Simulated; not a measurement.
# Two-dimensional Cr2OSSe, first-principles data

Cr₂OSSe:
```xyz
5
Lattice="3.8661 0.0000 0.0000 0.0000 3.8661 0.0000 0.0000 0.0000 33.0000" Properties=species:S:1:pos:R:3 pbc="T T F"
O      0.0000     0.0000    16.8056
Cr     0.0000     1.9330    16.5947
Cr     1.9330     0.0000    16.5947
Se     1.9330     1.9330    14.8979
S      1.9330     1.9330    18.1021
```
The run is spin-polarised; directions of the spins, atom by atom: 0 ↑ ↓ 0 0.
Free-standing layer in the xy plane with vacuum along z and no interaction between images.

Method: plane-wave PAW PBE. Lattice and atoms are relaxed at this level; other levels are named.

Structure:

```
Item                                        Result
-------------------------------------  -----------
In-plane lattice                       a = 3.866 Å
Distance between the outermost nuclei       3.20 Å
```

Electronic structure:

```
Item                                                                                                                   Result
-------------------------------------------  --------------------------------------------------------------------------------
Band gap                                                                                                   0.37 eV (indirect)
Valence-band maximum                                                                                                     at X
Conduction-band minimum                                                                                                  at Γ
Ionisation potential (Kohn–Sham)                                     5.80 from the upper, 5.26 eV from the lower vacuum level
Electron affinity (Kohn–Sham)                                        5.43 from the upper, 4.89 eV from the lower vacuum level
Electron effective mass, in the valley at Γ  band 1: 0.58 along x, 0.19 along y (mₑ); band 2: 0.19 along x, 0.58 along y (mₑ)
Hole effective mass, in the valley at X                                                         14 along x, 0.92 along y (mₑ)
Step of the vacuum level across the layer                                                                             0.54 eV
```

Magnetism:

```
Quantity                   Result
--------------  -----------------
Magnetic order  antiferromagnetic
Net moment       0.00 μB per atom
```

Space group P4mm (V2Se2O-type). The layer was typed in or built on a layer type; whether it exists free-standing was not checked. The cell was relaxed with PBE under the symmetry of its start, as lowered by the spin order; whether a distortion lowers the energy is not shown. Magnetic state: antiferromagnetic, chosen from 5 collinear starts compared on coarse meshes (ties went to the first, and starts can fall back to one state), not a proven ground state. No Hubbard U is applied. Point labels and valley counts follow the cell and symmetry of the run, lower than the named group; X here is the point (0, ½), on the y axis. Scalar-relativistic: spin–orbit coupling is off unless named, which matters more the heavier the elements.

Potentials: the later of the program's two PAW sets.
